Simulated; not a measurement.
AlH$_{3}$:
Space group R-3c, hexagonal axes (No. 167); a = b = 4.4321 Å, c = 11.7620 Å, α = β = 90.00°, γ = 120.00°

```json
[
 {"atom": "Al", "site": "6b", "symmetry": "-3.", "x": "0.0000", "y": "0.0000", "z": "0.0000"},
 {"atom": "H", "site": "18e", "symmetry": ".2", "x": "0.3725", "y": "0.3725", "z": "0.2500"}
]
```
(The calculation used a cell of 8 atoms; values per cell refer to that cell.)

Relaxed with the unnamed program at the r²SCAN level (PAW). Indices refer to the conventional cell of R-3c, a = b = 4.432 Å, c = 11.762 Å, α = β = 90.00°, γ = 120.00°.

Simulate the powder diffraction pattern (Cu Kα, λ = 1.54184 Å; lines above 1 %) up to 2θ = 90°.

Simulated powder pattern, Cu Kα, λ = 1.54184 Å (kinematic, ideal powder, no thermal factors, no anomalous dispersion; the 30 strongest lines at most, above 1 %, up to 2θ = 90°):

| 2θ (°) | d (Å) | I/Imax (%) | hkl |
|---|---|---|---|
| 27.75 | 3.214 | 100 | (0 1 -1 2) |
| 38.57 | 2.334 | 36 | (1 0 -1 4) |
| 40.72 | 2.216 | 27 | (1 1 -2 0) |
| 46.31 | 1.960 | 5.3 | (0006) |
| 49.99 | 1.824 | 16 | (2 0 -2 2) |
| 57.33 | 1.607 | 12 | (0 2 -2 4) |
| 63.34 | 1.468 | 19 | (1 1 -2 6) |
| 66.37 | 1.409 | 15 | (1 2 -3 2) |
| 68.32 | 1.373 | 6.5 | (0 1 -1 8) |
| 72.68 | 1.301 | 11 | (2 1 -3 4) |
| 74.10 | 1.279 | 6.0 | (3 0 -3 0) |
| 82.68 | 1.167 | 4.1 | (2 0 -2 8) |
| 86.55 | 1.125 | 3.5 | (1 0 -1 10) |
| 88.18 | 1.108 | 3.2 | (2 2 -4 0) |

The first step of the workflow began from a Materials Project structure, measured or hypothetical; the Crystallography Open Database files this formula in space group No. 167, but the cells were not matched. Its standing as an ambient phase is unchecked. Symmetry was held in the r²SCAN relaxation; phonons on a q-mesh show no instability.

Potentials: the later of the program's two PAW sets.
